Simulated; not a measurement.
# Hypothetical Ga2O3 (space group P-3m1), frozen-phonon scan

Starting cell, hypothetical Ga₂O₃ (space group P-3m1):

```
CELL_PARAMETERS angstrom
      5.98629     0.00000     0.00000
     -1.49657     2.59214     0.00000
      0.00000     0.00000     6.97424
ATOMIC_POSITIONS crystal
  Ga 0.16667 0.66667 0.20002
  Ga 0.66667 0.66667 0.20002
  Ga 0.33333 0.33333 0.79998
  Ga 0.83333 0.33333 0.79998
  O  0.00000 0.00000 0.00000
  O  0.50000 0.00000 0.00000
  O  0.16667 0.66667 0.69515
  O  0.66667 0.66667 0.69515
  O  0.33333 0.33333 0.30485
  O  0.83333 0.33333 0.30485
```

A phonon eigenvector at M = (0.5, 0.0, 0.0) is frozen into this cell: atom i moves by Q times the vector below, so Q is the largest atomic displacement, in Å. The cell is held. (q is in reciprocal vectors of the primitive cell; the cell shown is doubled to hold the pattern.)

| atom | x | y | z |
|---|---|---|---|
| Ga1 | -0.164 | 0.284 | 0.000 |
| Ga2 | 0.164 | -0.284 | 0.000 |
| Ga3 | 0.164 | -0.284 | 0.000 |
| Ga4 | -0.164 | 0.284 | 0.000 |
| O5 | 0.500 | -0.866 | 0.000 |
| O6 | -0.500 | 0.866 | 0.000 |
| O7 | 0.180 | -0.311 | 0.000 |
| O8 | -0.180 | 0.311 | 0.000 |
| O9 | -0.180 | 0.311 | 0.000 |
| O10 | 0.180 | -0.311 | 0.000 |

All values below come from PBEsol (plane waves to 420 eV, PAW, scalar-relativistic). k mesh 13×13×5 (Γ-centred), Fermi-Dirac smearing 0.05 eV. Energies are smeared free energies. Compression counts positive. Ga2O3 was placed on the given prototype; in this space group it isn't among the measured cells at hand, so it is a hypothetical phase, unless it forms under other conditions; the measured ambient cells at hand have space group No. 12 or 33 or 167. Ga2O3 was relaxed with its symmetry unable to fall. ΔE is measured from the undisplaced structure.

| Q (Å) | ΔE (eV/cell) | −dE/dQ from forces (eV/Å) | P (GPa) |
|---|---|---|---|
| -0.440 | 0.2180 | 2.799 | 7.07 |
| -0.367 | 0.0592 | 1.568 | 5.01 |
| -0.293 | -0.0187 | 0.611 | 3.26 |
| -0.220 | -0.0389 | -0.001 | 1.86 |
| -0.147 | -0.0273 | -0.258 | 0.84 |
| -0.073 | -0.0084 | -0.215 | 0.21 |
| 0.000 | 0.0000 | 0.000 | 0.00 |
| 0.073 | -0.0084 | 0.215 | 0.21 |
| 0.147 | -0.0273 | 0.258 | 0.84 |
| 0.220 | -0.0389 | 0.001 | 1.86 |
| 0.293 | -0.0187 | -0.611 | 3.26 |
| 0.367 | 0.0592 | -1.568 | 5.01 |
| 0.440 | 0.2180 | -2.799 | 7.07 |

Key numbers:

```
Property                                                                                                                        Value
-----------------------------------------------------------  ------------------------------------------------------------------------
Energy at Q = 0.440 Å                                                                                                  218.0 meV/cell
Space group of the distorted cell                                                                   P2/c (No. 13), lowered from P-3m1
Symmetry of the curve                                                                                   even: the same for both signs
Shape of the curve                                           a double well: the undisplaced structure is a maximum between two minima
Position of the deepest minimum (fit)                                                                                0.22 Å from zero
Depth of the well (fit)                                                                                38.9 meV/cell, cell held fixed
Harmonic wavenumber from the curvature (finite differences)                                                                 114i cm⁻¹
Wavenumber by perturbation theory (DFPT, on another k mesh)                                                                 114i cm⁻¹
```

(A displaced cell: forces are minus the slopes of the energy, force constants its curvatures, and phonons follow from these.)
